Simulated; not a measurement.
Ti$_{2}$CH$_{2}$O$_{2}$:
```xyz
7
Lattice="3.0468 0.0000 0.0000 -1.5234 2.6386 0.0000 0.0000 0.0000 40.0000" Properties=species:S:1:pos:R:3 pbc="T T F"
H      0.0000     1.7590    16.6311
O      0.0000     1.7590    17.5942
Ti     1.5234     0.8795    18.8555
C      0.0000     0.0000    20.0000
Ti     0.0000     1.7590    21.1445
O      1.5234     0.8795    22.4058
H      1.5234     0.8795    23.3689
```
Free-standing layer in the xy plane with vacuum along z and no interaction between images.

In-plane strain on the r²SCAN+D4-relaxed layer, atoms relaxed; DFT-r²SCAN+D4 with PAW potentials. Strained cells keep their symmetry and size, so buckling under compression is not allowed; words on stability below refer to the unstrained layer.

```tsv
strain x / y (%)	ΔE (meV/atom)	tension xx (N/m)	tension yy (N/m)	thickness (Å)	work function (eV)
-4 / -4	32.6	-12.48	-12.48	6.87	2.02
-2 / -2	7.7	-5.65	-5.65	6.81	2.00
-1 / 0	0.8	-2.17	-0.49	6.75	1.97
0 / 0	0.0	-0.01	-0.01	6.74	1.95
1 / 0	0.7	1.93	0.48	6.72	1.93
2 / 2	6.8	4.54	4.54	6.67	1.84
4 / 4	26.4	8.67	8.67	6.62	1.61
```

Space group P-3m1 (M2XT2 MXene (fcc sites)-type). The layer was typed in or built on a layer type; whether it exists free-standing was not checked. The r²SCAN+D4 relaxation kept the symmetry of its start; whether a distortion lowers the energy is not shown. The run is not spin-polarised.

Potentials: the later of the program's two PAW sets.
